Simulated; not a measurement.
Molecular dynamics on a 2×2×2 supercell (32 atoms) of ZnCdO2 (ordering on zincblende), relaxed with r2SCAN. Forces come from PBE in a plane-wave code: a Langevin thermostat at fixed volume, 1300 K, steps of 2 fs. Classical nuclei, no spin polarisation; a few dozen steps show the first response, not equilibrium. The structure comes from a prototype and may be hypothetical.

```yaml
crystal:
  lattice:
    - [6.7319448171, 0.0, 0.0]
    - [0.0, 6.7319448171, 0.0]
    - [0.0, 0.0, 9.7870049256]
  atoms:
    - { symbol: Zn, position: [0.0, 0.0, 0.0] }
    - { symbol: O, position: [0.0, 0.25, 0.1074177758] }
    - { symbol: Cd, position: [0.25, 0.25, 0.25] }
    - { symbol: O, position: [0.25, 0.0, 0.3925822242] }
    - { symbol: Zn, position: [0.0, 0.0, 0.5] }
    - { symbol: O, position: [0.0, 0.25, 0.6074177758] }
    - { symbol: Cd, position: [0.25, 0.25, 0.75] }
    - { symbol: O, position: [0.25, 0.0, 0.8925822242] }
    - { symbol: Zn, position: [0.0, 0.5, 0.0] }
    - { symbol: O, position: [0.0, 0.75, 0.1074177758] }
    - { symbol: Cd, position: [0.25, 0.75, 0.25] }
    - { symbol: O, position: [0.25, 0.5, 0.3925822242] }
    - { symbol: Zn, position: [0.0, 0.5, 0.5] }
    - { symbol: O, position: [0.0, 0.75, 0.6074177758] }
    - { symbol: Cd, position: [0.25, 0.75, 0.75] }
    - { symbol: O, position: [0.25, 0.5, 0.8925822242] }
    - { symbol: Zn, position: [0.5, 0.0, 0.0] }
    - { symbol: O, position: [0.5, 0.25, 0.1074177758] }
    - { symbol: Cd, position: [0.75, 0.25, 0.25] }
    - { symbol: O, position: [0.75, 0.0, 0.3925822242] }
    - { symbol: Zn, position: [0.5, 0.0, 0.5] }
    - { symbol: O, position: [0.5, 0.25, 0.6074177758] }
    - { symbol: Cd, position: [0.75, 0.25, 0.75] }
    - { symbol: O, position: [0.75, 0.0, 0.8925822242] }
    - { symbol: Zn, position: [0.5, 0.5, 0.0] }
    - { symbol: O, position: [0.5, 0.75, 0.1074177758] }
    - { symbol: Cd, position: [0.75, 0.75, 0.25] }
    - { symbol: O, position: [0.75, 0.5, 0.3925822242] }
    - { symbol: Zn, position: [0.5, 0.5, 0.5] }
    - { symbol: O, position: [0.5, 0.75, 0.6074177758] }
    - { symbol: Cd, position: [0.75, 0.75, 0.75] }
    - { symbol: O, position: [0.75, 0.5, 0.8925822242] }
kpoints:
  mp_grid: { grid: [2, 2, 2] }
hamiltonian:
  xc: pbe
scf:
  occupations: { method: fermi_dirac, width: 0.112 }
md:
  ensemble: nvt_langevin
  temperature: 1300
  timestep: 2.0
  n_steps: 30
  initial_velocities: maxwell_boltzmann
  seed: 5902
```

Run as `dft run input.yaml --threads 4 --pin off --max-ram 3686MiB --backend cpu --events-out ev --progress --plain --runs-dir out`. Wall time 7.3 min on 4 threads of Arm Neoverse V1, on a shared host, load about 0.8 per core; peak host memory 2.6 GiB.

```
step  t (fs)  T (K)  free energy F from step 0 (meV/atom)  kinetic energy (meV/atom)  largest force (eV/Å)
   0       0   1259                                   0.0                      162.8                  0.02
   1       2   1245                                   3.0                      160.9                  0.54
   2       4   1221                                  11.6                      157.8                  1.02
   3       6   1089                                  24.5                      140.8                  1.47
   4       8    958                                  39.1                      123.9                  1.84
   5      10    872                                  54.2                      112.7                  2.09
   6      12    765                                  68.9                       98.9                  2.28
   7      14    643                                  81.6                       83.1                  2.50
   8      16    578                                  90.2                       74.7                  2.61
   9      18    541                                  94.6                       70.0                  2.57
  10      20    591                                  95.2                       76.4                  2.41
  11      22    609                                  93.0                       78.7                  2.12
  12      24    644                                  89.3                       83.2                  2.09
  13      26    723                                  85.0                       93.5                  2.35
  14      28    777                                  81.0                      100.4                  2.57
  15      30    872                                  77.9                      112.8                  2.71
  16      32    930                                  76.7                      120.2                  2.75
  17      34    925                                  77.2                      119.6                  2.73
  18      36    902                                  78.3                      116.6                  2.58
  19      38    964                                  79.7                      124.6                  2.36
  20      40   1049                                  82.8                      135.6                  2.32
  21      42   1044                                  88.1                      134.9                  2.76
  22      44   1024                                  95.5                      132.4                  3.08
  23      46   1069                                 105.0                      138.2                  3.26
  24      48   1006                                 115.8                      130.0                  3.39
  25      50    901                                 125.6                      116.5                  3.91
  26      52    876                                 132.0                      113.2                  4.05
  27      54    873                                 134.9                      112.8                  3.92
  28      56    900                                 134.7                      116.4                  4.55
  29      58    976                                 132.0                      126.2                  5.03
  30      60    996                                 127.3                      128.7                  5.30
```

The temperature starts at 1259 K, is lowest at step 9 (541 K, 18 fs) and ends at 996 K. The thermostat hasn't had time to restore it. The atoms start on their lattice sites with kinetic energy alone, so much of it first passes into potential energy. By the last step the atoms have moved 0.24 Å in the root mean square, the drift of the whole cell taken out, 0.47 Å at most.

Positions (Å) and forces (eV/Å) at step 30:
```
Zn   0.028   0.069   0.046    -0.314  -1.303  -0.801
O    0.123   1.516   1.248     0.342   0.723  -0.928
Cd   1.886   1.682   2.332     1.288   0.508   0.772
O    1.601  -0.060   3.704     0.851   0.345  -0.114
Zn   0.239  -0.169   4.988    -1.333   1.430   0.162
O    0.047   1.641   6.124     0.267  -0.154  -1.087
Cd   1.774   1.788   7.370     0.464  -0.528  -0.762
O    1.694   0.061   8.779     0.305   0.045   0.138
Zn  -0.007   3.149   0.063    -2.437  -0.156   0.289
O   -0.121   4.883   0.790     0.300   1.498   1.497
Cd   1.569   4.980   2.420    -0.754  -1.050  -0.169
O    2.069   3.241   3.917    -1.747   0.283  -1.286
Zn   0.154   3.365   4.974     0.490  -0.910  -0.308
O    0.175   5.006   6.089    -0.973  -0.508  -1.154
Cd   1.628   5.094   7.490     1.296  -0.427   1.434
O    1.492   3.251   8.858     2.178   0.770  -0.911
Zn   3.424  -0.003  -0.072    -0.143   0.041   0.361
O    3.835   1.773   0.861    -1.650  -0.926   0.890
Cd   5.174   1.485   2.462    -0.610   0.630   2.212
O    5.111  -0.130   4.092     0.251  -0.096  -1.009
Zn   3.276  -0.104   4.760     0.221   0.565   0.514
O    3.393   1.596   5.822    -0.605   0.316   0.057
Cd   4.945   1.662   7.263     0.231   1.708  -0.463
O    5.070   0.253   8.724     0.641  -2.020   0.614
Zn   3.285   3.348  -0.021     0.180   0.972  -0.301
O    3.284   5.093   1.150    -0.803   0.015  -1.504
Cd   4.963   5.238   2.278     1.664  -0.972   1.520
O    5.408   3.325   3.762    -0.994   0.480  -0.189
Zn   3.559   3.607   5.015     1.606  -4.352  -2.561
O    3.243   4.981   5.968    -0.161   3.634   2.427
Cd   5.099   5.247   7.192    -0.645  -0.277   1.127
O    4.860   3.548   8.629     0.593  -0.283  -0.469
```
